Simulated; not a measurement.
Input:

Input:
```yaml
crystal:
  lattice:
    - [4.2727345793, 0.0, 0.0]
    - [0.0, 3.9117063026, 0.0]
    - [-0.040069826, 0.0, 10.9228671681]
  atoms:
    - { symbol: Ge, position: [0.1311528035, 0.0, 0.890533752] }
    - { symbol: Ge, position: [0.6167532617, 0.5, 0.6320490254] }
    - { symbol: Ge, position: [0.8784645965, 0.5, 0.1113103941] }
    - { symbol: Pb, position: [0.418486218, 0.0, 0.3945613022] }
    - { symbol: Se, position: [0.4846833679, 0.0, 0.1262025118] }
    - { symbol: Se, position: [0.0035136923, 0.0, 0.6497146692] }
    - { symbol: Se, position: [0.5149937131, 0.5, 0.8559296079] }
    - { symbol: Se, position: [0.9519523471, 0.5, 0.3395987375] }
kpoints:
  mp_grid: { grid: [7, 7, 3] }
  band_path:
    path:
      - [[0.0, 0.0, 0.0], [0.0, 0.5, 0.0], [0.0, 0.5, 0.5], [0.0, 0.0, 0.5], [0.0, 0.0, 0.0], [-0.5, 0.0, 0.5], [-0.5, 0.5, 0.5], [0.0, 0.5, 0.0], [-0.5, 0.5, 0.0], [-0.5, 0.0, 0.0], [0.0, 0.0, 0.0]]  # Γ-Z-D-B-Γ-A-E-Z-C_2-Y_2-Γ
      - [VBM, CBM]
    npoints: 11
basis: { xc_grid: 2 }
hamiltonian:
  xc: lda
  pseudopotentials: { kind: paw }
scf:
  n_extra_bands: 16
  convergence: { dr2_threshold: 0.0000000001 }
  occupations: { method: fixed }
checkpoint: { write: static.run }
output:
  forces: true
  stress: true
  eigenvalues: true
  cutoff_correction: 700 eV
  dos:
    e_range: [-15.0, 12.0]
    de: 0.05
    nscf_kmesh: { grid: [10, 11, 4] }
    projected: { site_lists: { cell: [Ge, Pb, Se] } }
```

Output (shortened):

```
Pseudopotential: Ge, paw, valence charge 14
Pseudopotential: Pb, paw, valence charge 14
Pseudopotential: Se, paw, valence charge 16
Functional definition: SPW92
Crystal: 8 atoms, lattice volume = 182.561 Å³
Basis set: ecut = 420 eV, 3593 PW (Γ), exchange–correlation on 60×54×150 points (8 copies of the dense FFT grid, shifted against one another)
Bands: 76, of which v1, the nominal top of the filled ones, is band 60 counted from 1 (59 counted from 0)
Symmetry: 2 space group operations
Space group: Pm (ITA 6), of the structure as read, at distance tolerance 5.7e-5 Å
k-points: 44 of 147 (time reversal used)
SCF iter   1: F=—  HF=-45784.749575 eV  |F-HF|=—  |Δ(HF+E_count)|=         —  Δρ=4.56e-3  dr2=2.29e-2  ethr=1.77e-3  ⟨swp⟩=5.0  Hψ=10312  notcnv=0  defer=609
preconditioner: auto → Resta (q_TF=auto, 2.544 Å⁻¹)
SCF iter   2: F=—  HF=-45784.738664 eV  |F-HF|=—  |Δ(HF+E_count)|=   1.09e-2  Δρ=2.53e-3  dr2=6.23e-3  ethr=1.91e-5  ⟨swp⟩=2.2  Hψ=4448  notcnv=0  defer=615
SCF iter   3: F=—  HF=-45784.737013 eV  |F-HF|=—  |Δ(HF+E_count)|=   1.65e-3  Δρ=4.76e-4  dr2=1.56e-3  ethr=5.20e-6  ⟨swp⟩=2.1  Hψ=4337  notcnv=0  defer=616
SCF iter   4: F=—  HF=-45784.736765 eV  |F-HF|=—  |Δ(HF+E_count)|=   2.48e-4  Δρ=2.04e-4  dr2=1.52e-4  ethr=1.30e-6  ⟨swp⟩=2.0  Hψ=4329  notcnv=0  defer=616
SCF iter   5: F=—  HF=-45784.736742 eV  |F-HF|=—  |Δ(HF+E_count)|=   2.25e-5  Δρ=6.47e-5  dr2=9.02e-6  ethr=1.27e-7  ⟨swp⟩=2.0  Hψ=4005  notcnv=0  defer=467
SCF iter   6: F=—  HF=-45784.736742 eV  |F-HF|=—  |Δ(HF+E_count)|=   4.49e-7  Δρ=2.00e-5  dr2=9.77e-7  ethr=7.52e-9  ⟨swp⟩=2.0  Hψ=5579  notcnv=0  defer=425
SCF iter   7: F=—  HF=-45784.736742 eV  |F-HF|=—  |Δ(HF+E_count)|=   1.36e-7  Δρ=8.10e-6  dr2=1.23e-7  ethr=8.14e-10  ⟨swp⟩=2.0  Hψ=5562  notcnv=0  defer=425
SCF iter   8: F=—  HF=-45784.736742 eV  |F-HF|=—  |Δ(HF+E_count)|=   2.20e-8  Δρ=2.38e-6  dr2=1.82e-8  ethr=1.03e-10  ⟨swp⟩=2.7  Hψ=4849  notcnv=0  defer=425
SCF iter  11: F=-45784.736742 eV  HF=-45784.736742 eV  |F-HF|=1.46e-11  |Δ(HF+E_count)|=  1.46e-11  Δρ=1.04e-7  dr2=1.86e-11  ethr=1.00e-12  ⟨swp⟩=11.9  Hψ=19093  notcnv=0
SCF 1 converged in 11 iterations: F = -45784.736742 eV  dr2 = 1.86e-11
NSCF: frozen V_eff on 80 k-points
NSCF: frozen V_eff on 80 k-points
NSCF: frozen V_eff on 80 k-points
NSCF: frozen V_eff on 80 k-points
NSCF: frozen V_eff on 80 k-points
NSCF: frozen V_eff on 35 k-points
NSCF: frozen V_eff on 17 k-points
NSCF: frozen V_eff on 80 k-points
NSCF: frozen V_eff on 6 k-points
NSCF: frozen V_eff on 56 k-points
NSCF: frozen V_eff on 19 k-points
NSCF: frozen V_eff on 28 k-points
NSCF: frozen V_eff on 13 k-points
NSCF: frozen V_eff on 43 k-points
NSCF: frozen V_eff on 18 k-points
NSCF: frozen V_eff on 18 k-points
NSCF: frozen V_eff on 10 k-points
NSCF: frozen V_eff on 10 k-points
NSCF: frozen V_eff on 5 k-points
NSCF: frozen V_eff on 123 k-points
NSCF: frozen V_eff on 132 k-points
SCF converged after 11 iterations
Free energy (F): -45784.736742 eV
Harris-Foulkes:  -45784.736742 eV  (|F-HF|=1.46e-11)
Internal energy: -45784.736742 eV  (E = F + TS)
E sigma→0 (E₀):  -45784.736742 eV
Estimated correction to a cutoff of 700 eV: -0.011091 eV
Fermi energy:    9.375702 eV
--- Per-component energies (eV) ---
  E_band       = -1926.044637
  E_kinetic    = 1099.351915
  E_local      = -17270.576262  (includes V_loc(G=0)·N_el)
  E_nonlocal   = -750.131820
  E_hartree    = 8062.949197
  E_xc         = -861.633502
  E_vxc        = -725.510414  (∫ρ·V_xc dr)
  E_paw        = -23218.799930  (= ΣΔE_a)
  E_vpaw       = -405.074652  (= ΣTr[D̂ρ^β])
  E_aug_tail   = -0.001564  (compensation charges beyond the density's cutoff)
  E_ewald      = -12860.411490
  E_core_change = 14.516714  (= ΣΔE_core)
  E_smearing   =  0.000000  (= −TS)
  E_closure    =  0.000000  (closes the sum)
  Σ components = -45784.736742   (vs F -45784.736742, Δ=0.00e0)
  [band-id]    e_kinetic+e_local+e_nonlocal+2·e_hartree+e_vxc+e_vpaw+e_augmentation_tail = -1926.044402   (vs E_band -1926.044637, Δ=2.35e-4)
--- Forces (eV/Å), atoms counted from 1 ---
  atom   1  Ge    -0.00003459     0.00000000     0.00078077
  atom   2  Ge    -0.00010230     0.00000000     0.00018764
  atom   3  Ge    -0.00016674     0.00000000    -0.00090168
  atom   4  Pb     0.00057138     0.00000000    -0.00012211
  atom   5  Se     0.00038810     0.00000000     0.00036968
  atom   6  Se     0.00013093     0.00000000    -0.00103221
  atom   7  Se    -0.00044718     0.00000000    -0.00014484
  atom   8  Se    -0.00033946     0.00000000     0.00086281
  max |Σ_I F_I| component: 1.35e-7 eV/Å
--- Stress (GPa, compression-positive) ---
       -0.002946       0.000000       0.001068
        0.000000      -0.004765       0.000000
        0.001068       0.000000       0.003724
  P = ⅓ Tr σ = -0.0013 GPa (-0.013 kbar)
--- Band table (eV; the first three rows and the last of 44) ---
  k-point 0: bands = ["-38.6034", "-38.6028", "-38.5683", "-38.5611", "-38.5510", "-38.5311", "-38.5294", "-38.4872", "-38.4754", "-38.4658", "-38.1998", "-38.1985", "-38.1681", "-38.1546", "-38.1505", "-38.1445", "-38.1382", "-38.1290", "-38.1061", …
  k-point 1: bands = ["-38.6034", "-38.6028", "-38.5683", "-38.5611", "-38.5510", "-38.5311", "-38.5294", "-38.4872", "-38.4754", "-38.4658", "-38.1998", "-38.1985", "-38.1681", "-38.1546", "-38.1505", "-38.1445", "-38.1382", "-38.1290", "-38.1061", …
  k-point 2: bands = ["-38.6034", "-38.6028", "-38.5683", "-38.5611", "-38.5510", "-38.5311", "-38.5293", "-38.4872", "-38.4754", "-38.4657", "-38.1998", "-38.1985", "-38.1681", "-38.1546", "-38.1505", "-38.1445", "-38.1382", "-38.1290", "-38.1061", …
  k-point 43: bands = ["-38.6031", "-38.6029", "-38.5682", "-38.5612", "-38.5508", "-38.5312", "-38.5290", "-38.4872", "-38.4754", "-38.4657", "-38.2000", "-38.1981", "-38.1682", "-38.1546", "-38.1504", "-38.1445", "-38.1382", "-38.1291", "-38.1062", …
```

Cost: about 8 core-minutes (a rough figure) on shared cores.

The workflow started from a Materials Project entry (that database holds measured and hypothetical structures alike); the Crystallography Open Database copy checked does not list it. Its standing as an ambient phase is unchecked. The LDA relaxation kept the symmetry of its start; of distortions, only those at the zone centre were tested. A crystal of weakly bound layers computed without a dispersion correction: the cell and the soft elastic constants depend strongly on that. Scalar-relativistic: spin–orbit coupling is off unless named, which matters more the heavier the elements.

Potentials: the later of the program's two PAW sets.

The program is a plane-wave DFT code.
